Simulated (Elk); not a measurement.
Semilocal against TB-mBJ bands of Mg$_{2}$NCl (R-3m)

```
CELL_PARAMETERS angstrom
1.66067 0.95879 6.00298
-1.66067 0.95879 6.00298
0.00000 -1.91757 6.00298
ATOMIC_POSITIONS crystal
Mg 0.22282 0.22282 0.22282
Mg 0.77719 0.77719 0.77719
N 0.50000 0.50000 0.50000
Cl 0.00000 0.00000 0.00000
```

Level of theory, where no other is named: LDA, all-electron APW+lo in Elk 11.2.3 with local patches, scalar-relativistic. k mesh 8×8×8, Fermi-Dirac smearing of 0.027 eV, RKmax 7.5. Cell and positions are as listed in the database, not relaxed. The structure is one entry of a database and needn't be the stable phase.

The LDA gap on a 10×10×10 mesh is 2.169 eV. What does the TB-mBJ potential give (10×10×10 mesh)?

3.758 eV with c = 1.303; the least direct gap is 3.758 eV.

How do the optical peaks compare (independent particles; heights depend on the line widths given, and the highest peak can be another feature in each run)?

LDA:

- Window top: 30 eV
- Line width: 0.1361 eV
- Further gaussian width: 0.3 eV
- Highest loss peak energy x: 19.52 eV
- Highest loss peak height x: 2.886
- Highest eps2 peak energy x: 9.245 eV
- Highest eps2 peak height x: 6.45
- Highest loss peak energy z: 18.34 eV
- Highest loss peak height z: 2.246
- Highest eps2 peak energy z: 5.453 eV
- Highest eps2 peak height z: 8.254
- Refractive index at 1 eV, x-polarised: 2.212

TB-mBJ:

```
Window top                            : 30 eV
Line width                            : 0.1088 eV
Further gaussian width                : 0.3 eV
Highest loss peak energy x            : 20.51 eV
Highest loss peak height x            : 2.842
Highest eps2 peak energy x            : 10.75 eV
Highest eps2 peak height x            : 6.598
Highest loss peak energy z            : 20.3 eV
Highest loss peak height z            : 2.366
Highest eps2 peak energy z            : 6.632 eV
Highest eps2 peak height z            : 6.348
Refractive index at 1 eV, x-polarised : 1.895
Refractive index at 2 eV, x-polarised : 1.926
```

How do the band masses compare? Directions are Cartesian, branches that no parabola fits are left out, and branches are counted from each run's own edge, so equal numbers needn't be the same band.

LDA:

| Item | Value |
| --- | --- |
| Band gap | 2.169 eV |

```tsv
side	k a (r.l.u.)	k b (r.l.u.)	k c (r.l.u.)	direction	number	level from edge (eV)	band mass (mₑ)
valence	0	0	0	x	3	-0.965	19.4
valence	0	0	0	x	2	0	-0.233
valence	0	0	0	x	1	0	-2.07
conduction	0	0	0	x	1	0	0.253
valence	0	0	0	z	3	-0.965	-0.205
valence	0	0	0	z	2	0	-16.3
valence	0	0	0	z	1	0	-16.3
conduction	0	0	0	z	1	0	0.192
valence	0	0	0	x+y	3	-0.965	19.4
valence	0	0	0	x+y	2	0	-0.233
valence	0	0	0	x+y	1	0	-2.07
conduction	0	0	0	x+y	1	0	0.253
valence	0	0	0	x+y+z	3	-0.965	-0.63
valence	0	0	0	x+y+z	2	0	-0.351
valence	0	0	0	x+y+z	1	0	-2.68
conduction	0	0	0	x+y+z	1	0	0.229
```

TB-mBJ:

```json
{
  "Band gap": "3.758 eV"
}
```

```
      side  k a (r.l.u.)  k b (r.l.u.)  k c (r.l.u.)  direction  number  level from edge (eV)  band mass (mₑ)
   valence             0             0             0          x       3                -0.954            13.9
   valence             0             0             0          x       2                     0          -0.332
   valence             0             0             0          x       1                     0           -2.36
conduction             0             0             0          x       1                     0           0.363
   valence             0             0             0          z       3                -0.954          -0.329
   valence             0             0             0          z       2                     0           -21.9
   valence             0             0             0          z       1                     0           -21.9
conduction             0             0             0          z       1                     0           0.256
   valence             0             0             0        x+y       3                -0.954            13.9
   valence             0             0             0        x+y       2                     0          -0.332
   valence             0             0             0        x+y       1                     0           -2.36
conduction             0             0             0        x+y       1                     0           0.363
   valence             0             0             0      x+y+z       3                -0.954           -1.04
   valence             0             0             0      x+y+z       2                     0          -0.499
   valence             0             0             0      x+y+z       1                     0           -3.15
conduction             0             0             0      x+y+z       1                     0           0.318
```

Known limits: TB-mBJ has no energy functional, levels alone carry meaning; semilocal gaps are low, and what follows the gap (onsets, screening, light masses) shifts with it; this read-out of Elk was held against a second program or published values on a few crystals only; spectra summed at the mesh points alone; without spin-orbit coupling, bands that meet at the valence top are not the light and heavy holes of experiment; TB-mBJ tends to narrow bands, so its masses often come out heavy.

Cost: 7 timed runs behind this (inputs of 4 atoms) needed 6 to 42 s of wall time each (median 9.2 s), on 2 threads of Arm Neoverse V1. Launch command: `OMP_NUM_THREADS=2 elk`. The hosts were shared, so the times are rough.
